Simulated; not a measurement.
A starting guess for GeSe2:

```xyz
3
Lattice="0.0000 2.9935 2.9935 2.9935 0.0000 2.9935 2.9935 2.9935 0.0000" Properties=species:S:1:pos:R:3 pbc="T T T"
Ge     0.0000     0.0000     0.0000
Se     1.4967     1.4967     1.4967
Se     4.4902     4.4902     4.4902
```

Question: What pressure does plane-wave PAW PBE find here?

Answer: 28.0 GPa.

Question: Cell and atoms are relaxed under the start's symmetry. What changes?

Answer: The volume grows by 33.8 % and the energy changes by -408 meV/atom; space group Fm-3m. Structure at the end of this first relaxation, on a coarse k-mesh:
```xyz
3
Lattice="0.0000 3.2989 3.2989 3.2989 0.0000 3.2989 3.2989 3.2989 0.0000" Properties=species:S:1:pos:R:3 pbc="T T T"
Ge     0.0000     0.0000     0.0000
Se     1.6495     1.6495     1.6495
Se     4.9484     4.9484     4.9484
```

A made-up cell: these elements were put on the sites of a structure type; neither database checked (COD, Materials Project) lists it. Its standing as an ambient phase is unchecked. The cell was relaxed with PBE under the symmetry of its start; its stability against distortions is not shown here.

Potentials: the later of the program's two PAW sets.
